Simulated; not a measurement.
ZnO (rock salt, Fm-3m), a = b = c = 4.267 Å, α = β = γ = 90.00°; the cell used has 2 atoms.

Relaxed with r²SCAN.

Problem. Which orbitals make up the states near the band edges at the r²SCAN level (PAW)?

Solution. Top 1 eV of the valence band: O 2p 76 %, Zn 3d 21 %. Bottom 1 eV of the conduction band: Zn 4s 56 %, O 2s 30 %, O 2p 13 %. Projections are on Löwdin-orthogonalised atomic valence shells; empty p or d shells of many metals are not among them.

Problem. Tabulate the density of states.

Solution. States/eV per cell of 2 atoms, in 0.25 eV bins, energy from the valence-band maximum.

```csv
E (eV),total,Zn 3d,O 2p,Zn 4s
-7.56,0.00,0.00,0.00,0.00
-7.31,0.22,0.07,0.11,0.04
-7.06,0.50,0.17,0.24,0.09
-6.81,0.91,0.35,0.42,0.14
-6.56,1.71,0.72,0.75,0.21
-6.31,1.96,0.89,0.87,0.19
-6.06,1.40,0.70,0.59,0.08
-5.81,6.39,4.36,1.92,0.03
-5.56,5.65,4.36,1.23,0.01
-5.31,3.24,2.81,0.41,0.01
-5.06,1.68,1.53,0.15,0.00
-4.81,3.45,3.35,0.09,0.00
-4.56,11.93,11.74,0.13,0.00
-4.31,0.96,0.90,0.03,0.00
-4.06,0.30,0.23,0.06,0.00
-3.81,1.34,0.84,0.41,0.07
-3.56,3.95,2.29,1.25,0.32
-3.31,1.65,0.78,0.62,0.16
-3.06,1.28,0.42,0.71,0.09
-2.81,1.17,0.30,0.77,0.05
-2.56,1.06,0.25,0.74,0.03
-2.31,1.13,0.25,0.82,0.02
-2.06,1.32,0.28,0.96,0.03
-1.81,1.49,0.30,1.11,0.03
-1.56,1.64,0.30,1.28,0.02
-1.31,1.54,0.29,1.19,0.02
-1.06,1.40,0.28,1.07,0.01
-0.81,1.35,0.28,1.03,0.01
-0.56,1.36,0.29,1.04,0.00
-0.31,1.35,0.29,1.04,0.00
-0.06,0.67,0.15,0.52,0.00
0.19,0.00,0.00,0.00,0.00
0.44,0.00,0.00,0.00,0.00
0.69,0.00,0.00,0.00,0.00
0.94,0.00,0.00,0.00,0.00
1.19,0.00,0.00,0.00,0.00
1.44,0.00,0.00,0.00,0.00
1.69,0.00,0.00,0.00,0.00
1.94,0.01,0.00,0.00,0.01
2.19,0.01,0.00,0.00,0.01
2.44,0.02,0.00,0.00,0.01
2.69,0.03,0.00,0.01,0.01
2.94,0.03,0.00,0.01,0.02
3.19,0.04,0.00,0.01,0.02
3.44,0.05,0.00,0.01,0.03
3.69,0.06,0.00,0.02,0.03
3.94,0.07,0.00,0.02,0.04
4.19,0.08,0.00,0.02,0.04
4.44,0.10,0.00,0.03,0.05
4.69,0.11,0.00,0.03,0.06
4.94,0.13,0.00,0.04,0.07
5.19,0.19,0.00,0.04,0.12
5.44,0.28,0.00,0.05,0.18
5.69,0.36,0.00,0.07,0.24
5.94,0.50,0.00,0.09,0.32
6.19,0.63,0.00,0.11,0.39
6.44,0.67,0.00,0.11,0.38
```

This is a known high-pressure phase of the composition, computed here at zero pressure and temperature. The cell was relaxed with r²SCAN under the symmetry of its start; its stability against distortions is not shown here.

Potentials: the later of the program's two PAW sets.
